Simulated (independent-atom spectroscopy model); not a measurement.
# Data sheet for FePSe₃ from an independent-atom model

Density 4.792 g/cm³ (from a cell in the Crystallography Open Database); formula mass 324 g/mol; mass fractions Fe 17.3 %, P 9.6 %, Se 73.2 %.

**Ion backscattering.** Calculated for a thin film: kinematic factor at the mean atomic weight, Rutherford cross section in the laboratory frame with L'Ecuyer screening, area = atoms × cross section. Energy loss, isotope splitting and nuclear resonances are left out, resolution is ideal, and atoms about as light as the ion give no peak.

Conditions: 2 MeV ⁴He ions, scattering angle 170°.

```
energy (keV)  assignment  relative intensity  kinematic factor  cross section (b/sr)
        1194           P                 6.3            0.5970                 0.286
        1504          Fe                19.4            0.7520                 0.877
        1635          Se               100.0            0.8176                  1.50
```

**Neutron scattering length density.** Computed from tabulated neutron scattering lengths and cross sections; absorption goes as the wavelength, and magnetic scattering is left out.

Wavelength 6 Å.

- Scattering length density: 3.43 × 10⁻⁶ Å⁻²
- Critical q: 0.0131 Å⁻¹
- Absorption coefficient: 1.13 cm⁻¹
- Incoherent coefficient: 0.0122 cm⁻¹
- N × coherent cross section (no crystal structure): 0.343 cm⁻¹
- 1/e length, absorption and incoherent: 8.79 mm
- X-ray scattering length density at Cu Kα (rₑNΣf₁, Henke): 35.1 × 10⁻⁶ Å⁻²
